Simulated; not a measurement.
KNbO3:
```yaml
crystal:
  lattice:
    - [2.86843, 1.65609, 2.35474]
    - [-2.86843, 1.65609, 2.35474]
    - [0.00000, -3.31218, 2.35474]
  atoms:
    - { symbol: K, position: [0.98756, 0.98756, 0.98756] }
    - { symbol: Nb, position: [0.50090, 0.50090, 0.50090] }
    - { symbol: O, position: [0.96460, 0.47021, 0.47021] }
    - { symbol: O, position: [0.47021, 0.96460, 0.47021] }
    - { symbol: O, position: [0.47021, 0.47021, 0.96460] }
```

Relaxed with PBE.

Task: Map the electron localisation function on the plane through (0.988, 0.988, 0.988) spanned by u = [1, 0, 0] and v = [0, 1, 1] in lattice vectors, from PBE (plane waves, PAW).

Result: x is the fraction of u, y of v (the angle between them is 90°; rows are the nearest grid lines); atoms in the plane: K at (0.00, 0.00), Nb at (0.51, 0.51), O at (0.98, 0.48).
```
|+#@@@#-       -#@@@#+|
|#%@@@#:       :#@@@%#|
|@@@@#-         -#@@@@|
|@@@#=          .=#@@@|
|##*-.           .-*##|
|::.               .::|
|          .          |
|-:.     .....   .:---|
|#*=:   .-+++=:. :+*##|
|%%#=. .=#%%%%*:.-#%%%|
|%@@%-.+%@*=+%%+:+@@%%|
|+#@%=.+@%=.:#%+:*@#++|
|-#@@+.+%%+:-#%+-#%*--|
|+%@@+.-#%%##%#=-#@#++|
|@@@#=. :=*##*-.:*%@@@|
|%%#+:   .:--:. :+#%%%|
|*+=:.          .-+***|
|..               ....|
|..                 ..|
|#*+:            .-+*#|
|@@@#-           =#@@@|
|@@@@#:         -#@@@@|
|#%@@@#:       :#@@@%#|
|+#@@@#-       -#@@@#+|
```
Scale: ten equal steps from 0.006 (start of ' ') to 0.878 (end of '@'), in the order ' .:-=+*#%@'; x runs from 0.000 to 1.00, y from 0.000 (bottom) to 1.00 (top).

The density is the valence pseudo-density with augmentation charge, so density and ELF within about 1 Å of a nucleus are not all-electron values.

Space group R3m. This is a known low-temperature phase of the composition, computed here at zero pressure and temperature. The cell was relaxed with PBE under the symmetry of its start; of distortions, only those at the zone centre were tested. The run is not spin-polarised.

Potentials: the later of the program's two PAW sets.
